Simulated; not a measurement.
A scan (energy over volume and axial ratio; atoms clamped) gave these values. These are r2SCAN (plane waves to 500 eV, PAW, scalar-relativistic) values and carry that method's errors.

| Property | Result |
|---|---|
| Modulus against c/a change at fixed volume, (3/4V)·∂²E/∂(ln c/a)² (fit, atoms clamped) | 39 GPa, an upper bound as the atoms could relax |

Q: Of these crystals, all scanned alike, which one is it?
A) LaSF (space group P4/nmm)
B) La (dhcp type, space group P6_3/mmc)
C) MoGe₂ (space group I4/mmm)

A: A, LaSF (space group P4/nmm). The others have, for the modulus against c/a change at fixed volume, (3/4V)·∂²E/∂(ln c/a)²: La 20 GPa, MoGe2 147 GPa

All were relaxed with their symmetry unable to fall. La is run without spin polarisation. LaSF is run without spin polarisation. MoGe2 is run without spin polarisation. This structure of MoGe2 comes from the Materials Project and wasn't matched to a measured cell, so whether it has been observed is unchecked. As the atoms are clamped, bonds stretch with the cell, which overstates energies and stresses.

(Under strain, the slope of the energy per volume gives the stress and its curvature an elastic modulus.)
